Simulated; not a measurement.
Q: Each is relaxed and computed with PBEsol (plane waves, PAW). Which is the only metal?
A) AlGaP2, P-4m2 (Al on 1c, Ga on 1a, P on 2g)
B) AlV2C, P6_3/mmc (Al on 2c, V on 4f, C on 2a)
C) NaF, P6_3/mmc (Na on 2d, F on 2c)
D) K2NaAlH6, Fm-3m (K on 8c, Na on 4b, Al on 4a, H on 24e)

A: B, AlV2C, P6_3/mmc (Al on 2c, V on 4f, C on 2a). AlV2C: metal; NaF: gap 5.57 eV (direct); K2NaAlH6: gap 2.26 eV (indirect); AlGaP2: gap 1.46 eV (indirect). Typed or built starts, not in the databases checked: NaF, P6_3/mmc (Na on 2d, F on 2c). Not the usual ambient phase: NaF, P6_3/mmc (Na on 2d, F on 2c). Standing as an ambient phase not checked: K2NaAlH6, Fm-3m (K on 8c, Na on 4b, Al on 4a, H on 24e); AlGaP2, P-4m2 (Al on 1c, Ga on 1a, P on 2g). Perhaps ordered models of mixed-site phases: AlGaP2, P-4m2 (Al on 1c, Ga on 1a, P on 2g). All cells were relaxed under the symmetry of their starts (and spin orders); stability against distortions was not tested throughout. Rows with no word on spin ran without spin polarisation. Scalar-relativistic: spin–orbit coupling is off unless named, which matters more the heavier the elements.

Potentials: the later of the program's two PAW sets.
